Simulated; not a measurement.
With DFT-PBEsol with PAW potentials, PdRhN2 in the trigonal phase (R-3m; Rh on 3b, Pd on 3a, N on 6c) relaxes to a = 2.929 Å, c = 18.304 Å. Rh has 6 nearest neighbours from 2.03 Å (octahedral); Pd has 2 nearest neighbours from 1.93 Å (linear). Its formation energy from the elements is 0.55 eV/atom, with no fitted shifts.

Electronic character: metallic (no gap). The magnetic state found is non-magnetic (starting moments vanished).

The highest mode at Γ lies at 702 cm^-1.

The start of the workflow was typed in or built on a structure type; neither database checked (COD, Materials Project) lists it. Its standing as an ambient phase is unchecked. Symmetry was held in the PBEsol relaxation; its stability against distortions is not shown here. The workflow began spin-polarised and lost its moments. Its formation energy is positive at this level, so the cell may be metastable or incomplete. As this level gives no gap, phonon frequencies hold no LO–TO term and depend on the k-mesh and smearing (Fermi–Dirac, 0.1 eV here). The references are the lowest solids computed at this level, not always the standard phases (solids in place of the gases). Scalar-relativistic: spin–orbit coupling is off unless named, which matters more the heavier the elements.

Potentials: the later of the program's two PAW sets.
